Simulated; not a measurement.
NbP (NbAs type, space group I4_1md)

```cif
data_Nb4P4
_chemical_formula_sum 'Nb4 P4'
_space_group_name_H-M_alt 'I41md'
_space_group_IT_number 109
_space_group_name_Hall 'I 4bw -2'
_cell_length_a 3.32049
_cell_length_b 3.32049
_cell_length_c 11.28751
_cell_angle_alpha 90.000
_cell_angle_beta 90.000
_cell_angle_gamma 90.000
loop_
_atom_site_label
_atom_site_type_symbol
_atom_site_symmetry_multiplicity
_atom_site_Wyckoff_symbol
_atom_site_fract_x
_atom_site_fract_y
_atom_site_fract_z
_atom_site_occupancy
Nb1 Nb 4 a 0.00000 0.00000 0.74913 1
P1 P 4 a 0.00000 0.00000 0.16687 1
```
(The calculation used a cell of 4 atoms; values per cell refer to that cell.)

The relaxed cell is deformed in two ways at once: its volume V is scaled, and at that volume it is stretched along z (the c axis of the conventional cell) so that c/a changes. Fractional atomic positions are held.

Calculation: PBEsol (plane waves to 420 eV, PAW, scalar-relativistic). k mesh 20×20×20 (Γ-centred), Fermi-Dirac smearing 0.05 eV. Compression counts positive. As the atoms are clamped, bonds stretch with the cell, which overstates energies and stresses. With partly filled bands, the response to shear is sensitive to the k mesh, so small differences along c/a are uncertain. At this level the bands of NbP touch or barely overlap. NbP is run without spin polarisation. NbP was placed on the NbAs prototype, which is the structure it is known to take. NbP was relaxed with its symmetry unable to fall.

```csv
P (GPa),V/V₀ = 0.960,V/V₀ = 0.980,V/V₀ = 1.000,V/V₀ = 1.020,V/V₀ = 1.040
(c/a)/(c/a)₀ = 0.920,[?],3.3,-0.9,-4.7,[?]
(c/a)/(c/a)₀ = 0.960,[?],3.6,-0.7,-4.5,[?]
(c/a)/(c/a)₀ = 1.000,9.1,4.3,0.0,-3.9,-7.4
(c/a)/(c/a)₀ = 1.040,10.2,5.4,1.0,-3.0,-6.5
(c/a)/(c/a)₀ = 1.080,[?],6.7,2.2,-1.8,-5.4
```

### Question
Complete the blanks.

### Answer

- (c/a)/(c/a)₀ = 0.920, V/V₀ = 0.960: 8.0
- (c/a)/(c/a)₀ = 0.920, V/V₀ = 1.040: -8.2
- (c/a)/(c/a)₀ = 0.960, V/V₀ = 0.960: 8.3
- (c/a)/(c/a)₀ = 0.960, V/V₀ = 1.040: -8.0
- (c/a)/(c/a)₀ = 1.080, V/V₀ = 0.960: 11.6

(Under strain, the slope of the energy per volume gives the stress and its curvature an elastic modulus.)
